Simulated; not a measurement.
CaF$_{2}$ in space group Pmc2_1 (No. 26; Ca on 2a, F on 2b, F on 2a) under volume change, PBEsol (plane waves, PAW), shape and atoms relaxed at each volume.

```tsv
V (Å³/atom)	E − E(relaxed) (meV/atom)	P (GPa)	gap on the k-mesh (eV)
12.695	?	?	?
13.114	12.2	4.92	6.42
13.533	2.9	2.29	6.39
13.951	0.0	-0.01	6.33
14.370	?	?	?
14.788	10.1	-3.66	6.19
15.207	21.6	-5.11	6.10
```

Some entries are withheld; supply them.


- 14.370, E − E(relaxed) (meV/atom): 2.6
- 14.370, P (GPa): -1.98
- 14.370, gap on the k-mesh (eV): 6.27
- 12.695, E − E(relaxed) (meV/atom): 29.0
- 12.695, P (GPa): 7.98
- 12.695, gap on the k-mesh (eV): 6.45

What does a third-order Birch–Murnaghan fit give for V₀, B₀ and B′?

V₀ = 13.95 Å³/atom, B₀ = 70.4 GPa, B′ = 3.9.

How does the gap respond to pressure near equilibrium?

dE_g/d ln V ≈ -2.0 eV, so dE_g/dP = −(dE_g/d ln V)/B₀ ≈ 28 meV/GPa (for the gap sampled on this mesh).

The workflow started from a Materials Project entry (that database holds measured and hypothetical structures alike); the Crystallography Open Database copy checked does not list it. It is not the phase usual at ambient conditions (space group No. 225). The cell was relaxed with PBEsol under the symmetry of its start; whether a distortion lowers the energy is not shown.

Potentials: the later of the program's two PAW sets.
